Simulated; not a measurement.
Al3BC3:
Space group P6₃cm (No. 185); a = 5.9010 Å, b = 5.9010 Å, c = 15.8618 Å, α = 90.00°, β = 90.00°, γ = 120.00°

```json
[
 {"atom": "Al", "site": "6c", "symmetry": "..m", "x": "0.3205", "y": "0.3205", "z": "0.1227"},
 {"atom": "Al", "site": "6c", "symmetry": "..m", "x": "0.3468", "y": "0.3468", "z": "0.3777"},
 {"atom": "Al", "site": "4b", "symmetry": "3..", "x": "0.3333", "y": "0.6667", "z": "0.2390"},
 {"atom": "Al", "site": "2a", "symmetry": "3.m", "x": "0.0000", "y": "0.0000", "z": "0.2662"},
 {"atom": "B", "site": "2a", "symmetry": "3.m", "x": "0.0000", "y": "0.0000", "z": "0.4905"},
 {"atom": "B", "site": "4b", "symmetry": "3..", "x": "0.3333", "y": "0.6667", "z": "0.0061"},
 {"atom": "C", "site": "2a", "symmetry": "3.m", "x": "0.0000", "y": "0.0000", "z": "0.4003"},
 {"atom": "C", "site": "4b", "symmetry": "3..", "x": "0.3333", "y": "0.6667", "z": "0.0970"},
 {"atom": "C", "site": "6c", "symmetry": "..m", "x": "0.3331", "y": "0.3331", "z": "0.2501"},
 {"atom": "C", "site": "2a", "symmetry": "3.m", "x": "0.0000", "y": "0.0000", "z": "0.0814"},
 {"atom": "C", "site": "4b", "symmetry": "3..", "x": "0.3333", "y": "0.6667", "z": "0.4154"}
]
```

Relaxed with PBEsol. Plane-wave PAW PBEsol gives a gap of 1.64 eV.

**Question.** What gap does HSE06 give on the same cell (PAW)?

**Answer.** 2.56 eV, 0.92 eV more. The hybrid was solved on a coarser mesh and at special points; the gap given is the minimum over both.

```csv
k,v1 PBEsol,c1 PBEsol,v1 HSE06,c1 HSE06
Γ,0.00,2.41,?,?
A,-0.15,2.01,?,?
K,-0.38,2.29,-0.42,3.25
H,-0.64,2.38,?,?
M,-0.53,1.64,-0.59,2.56
L,-0.81,1.85,?,?
```

**Question.** Top valence (v1) and lowest conduction level (c1) in eV from each method's valence maximum (which need not be a listed point): supply the withheld HSE06 values.

**Answer.** 
- Γ, v1 HSE06: 0.00
- Γ, c1 HSE06: 3.34
- L, v1 HSE06: -0.88
- L, c1 HSE06: 2.75
- A, v1 HSE06: -0.16
- A, c1 HSE06: 2.95
- H, v1 HSE06: -0.70
- H, c1 HSE06: 3.34

Cost on shared cores: the PBEsol run (SCF on a 6×6×2 mesh, then bands and DOS) around 9 core-minutes (rough), the HSE06 run (SCF on 3×3×1, then a few points) roughly 12 core-minutes; the tasks are unlike.

Space group P6_3cm. The first step of the workflow began from a Materials Project structure, measured or hypothetical; the Crystallography Open Database copy checked does not list it. Its standing as an ambient phase is unchecked. Symmetry was held in the PBEsol relaxation; whether a distortion lowers the energy is not shown.

Potentials: the earlier of the program's two PAW sets. The files were generated under PBE; for other functionals the program regenerates the frozen cores, and for LDA and PBEsol the local potential too.
